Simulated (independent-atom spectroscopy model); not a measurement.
Simulated: specular X-ray reflectivity by Parratt recursion with Névot-Croce roughness and Henke factors; no beam divergence or background; θ is the grazing angle of incidence, not 2θ. Photon energy 6930.3 eV (λ = 1.7890 Å).

Problem. A film of SiO₂ lies on GaAs (density 5.32 g/cm³, roughness 0.17 nm). What thickness, density and surface roughness give this curve?

(θ (°), log₁₀ R): (0.080, -0.01), (0.110, -0.01), (0.140, -0.01), (0.170, -0.02), (0.200, -0.02), (0.230, -0.05), (0.260, -0.37), (0.290, -0.10), (0.320, -0.19), (0.350, -0.25), (0.380, -0.63), (0.410, -1.31), (0.440, -1.84), (0.470, -1.47), (0.500, -1.55), (0.530, -2.10), (0.560, -2.80), (0.590, -2.12), (0.620, -2.03), (0.650, -2.36), (0.680, -3.32), (0.710, -2.79), (0.740, -2.44), (0.770, -2.55), (0.800, -3.14), (0.830, -3.62), (0.860, -2.91), (0.890, -2.78), (0.920, -3.06), (0.950, -3.89), (0.980, -3.54), (1.010, -3.11), (1.040, -3.13), (1.070, -3.57), (1.100, -4.27), (1.130, -3.58), (1.160, -3.34), (1.190, -3.48), (1.220, -4.07), (1.250, -4.23)

Solution. The curve was made with thickness 35.9 nm, density 1.95 g/cm³ and roughness 0.59 nm. In a fit the fringe spacing fixes the thickness, the fringe contrast the density (the film is lighter than the substrate, whose critical angle can dominate), and the decay at high angle the roughness. Three successive clear minima on this grid, from 0.83° to 1.1°, give λ/(2Δsin θ) ≈ 38 nm without a refraction correction.
